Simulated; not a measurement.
A starting guess for CoSi:

```
CELL_PARAMETERS angstrom
      3.10792     0.00000     0.00000
     -1.55396     2.69154     0.00000
      0.00000     0.00000     3.03318
ATOMIC_POSITIONS crystal
  Co 0.00000 0.00000 0.00000
  Si 0.66667 0.33333 0.50000
```
Starting moments (μB, in the order of the atoms Co Si): 3.0 0.0.

Problem. What pressure does DFT-PBEsol with PAW potentials find here?

Solution. -13.6 GPa.

Problem. Cell and atoms are relaxed under the start's symmetry. What changes?

Solution. The volume shrinks by 13.7 % and the energy changes by -172 meV/atom; space group P-6m2. Structure at the end of this first relaxation, on a coarse k-mesh:
```
CELL_PARAMETERS angstrom
      2.70134     0.00000     0.00000
     -1.35067     2.33943     0.00000
      0.00000     0.00000     3.46353
ATOMIC_POSITIONS crystal
  Co 0.00000 0.00000 0.00000
  Si 0.66667 0.33333 0.50000
```

The cell is a constructed one: a structure type filled with these elements; neither database checked (COD, Materials Project) lists it. COD files the formula under space group No. 198, so this cell is another polymorph or a model. Its standing as an ambient phase is unchecked. The PBEsol relaxation kept the symmetry of its start; whether a distortion lowers the energy is not shown. The workflow began spin-polarised and lost its moments.

Potentials: the later of the program's two PAW sets.
